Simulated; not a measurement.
Question: Y2C in space group R-3m (No. 166; C on 3a, Y on 6c) is relaxed with PBE (plane waves, PAW). What lattice parameters of the conventional cell result?

Answer: a = 3.607 Å, c = 18.424 Å.

Question: Give the free coordinates with the occupied sites.

Answer: In one choice of origin and axes:

```csv
atom,site,symmetry,x,y,z
C,3a,-3m,0.0000,0.0000,0.0000
Y,6c,3m,0.0000,0.0000,0.2602
```

Question: Is it a metal or does it have a gap at this level?

Answer: No gap at this level.

The workflow started from an entry of the Crystallography Open Database (COD). Its standing as an ambient phase is unchecked. The cell was relaxed with PBE under the symmetry of its start; whether a distortion lowers the energy is not shown. No spin polarisation was allowed. Spin–orbit coupling is left out wherever it is not named.

Potentials: the later of the program's two PAW sets.
